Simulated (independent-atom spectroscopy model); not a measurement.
Calculated thin-foil intensities (RBEB ionisation, xraylib yields and rates) for an ideal detector. Only a fixed set of main lines is modelled (Kα, Kβ; from Sc Lℓ, Lη, Lα, Lβ1-4,6,15, Lγ1-3; from Gd Mα and Mβ, which are rough), and Siegbahn partners within 80 eV are merged at their weighted mean. Lines under 0.5 % are left out. Conditions: 120 keV beam, spectrum up to 40 keV.

**Question.** Every element of the compound shows at least one peak. Which elements are present, and in what ratio?

```tsv
energy (keV)	relative intensity
0.446	2.7
0.454	0.91
0.511	10.8
0.518	3.8
0.590	0.95
1.482	2.3
1.542	0.86
1.694	56.8
1.752	24.3
1.823	3.3
2.307	100.0
2.464	6.2
2.634	1.0
2.984	27.1
3.151	10.3
3.223	2.5
3.348	2.5
3.520	0.96
4.950	26.9
5.427	3.5
13.375	30.5
14.958	4.8
15.185	0.54
21.990	2.6
22.163	4.9
24.932	1.3
```

In this model the signal per atom, relative to the largest, is 0.946 for the peak at 4.950, 1.00 for the peak at 1.694, 0.880 for the peak at 2.307, 0.954 for the peak at 2.984.

**Answer.** Rb₂VAgS₄. Assignments: 0.446 V Lℓ, 0.454 V Lη, 0.511 V Lα1,2, 0.518 V Lβ1, 0.590 V Lβ3,4, 1.482 Rb Lℓ, 1.542 Rb Lη, 1.694 Rb Lα1,2, 1.752 Rb Lβ1, 1.823 Rb Lβ3,4, 2.307 S Kα1,2, 2.464 S Kβ1,3, 2.634 Ag Lℓ, 2.984 Ag Lα1,2, 3.151 Ag Lβ1, 3.223 Ag Lβ3,4, 3.348 Ag Lβ2,15, 3.520 Ag Lγ1, 4.950 V Kα1,2, 5.427 V Kβ1,3, 13.375 Rb Kα1,2, 14.958 Rb Kβ1,3, 15.185 Rb Kβ2, 21.990 Ag Kα2, 22.163 Ag Kα1, 24.932 Ag Kβ1,3. Intensity over signal per atom gives V 26.9/0.946 ≈ 28, Rb 56.8/1.00 ≈ 57, S 100.0/0.880 ≈ 110, Ag 27.1/0.954 ≈ 28, in the ratio 1 : 2 : 4 : 1.
